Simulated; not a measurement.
Al2O3 in space group R3m (No. 160; Pearson symbol hR5) at seven volumes, LDA in a plane-wave PAW code, shape and atoms relaxed at each. One row is withheld.

```tsv
V (Å³/atom)	P (GPa)	gap on the k-mesh (eV)
8.047	26.69	5.18
8.312	?	?
8.578	7.59	4.62
8.843	0.00	4.36
9.108	-6.52	4.11
9.374	-12.11	3.86
9.639	-16.90	3.63
```

Fit the shown pressures and predict the withheld one.

P = (3/2)B₀(x^(7/2) − x^(5/2))[1 + (3/4)(B′ − 4)(x − 1)] with x = (V₀/V)^(2/3). Least squares on the six rows gives V₀ = 8.843 Å³/atom, B₀ = 234 GPa, B′ = 4.05. At V = 8.312, x = 1.0421 and P = 16.43 GPa. The run itself gave 16.41 GPa.

Do the same for the gap.

A parabola in y = ln(V/V₀) gives E_g = 4.36 + (-8.6)y + (1)y² eV; at y = -0.0619 that is 4.90 eV. The run gave 4.90 eV.

The workflow started from a Materials Project entry (that database holds measured and hypothetical structures alike); the Crystallography Open Database copy checked does not list it. It is not the phase usual at ambient conditions (space group No. 167). The LDA relaxation kept the symmetry of its start; of distortions, only those at the zone centre were tested.

Potentials: the later of the program's two PAW sets.
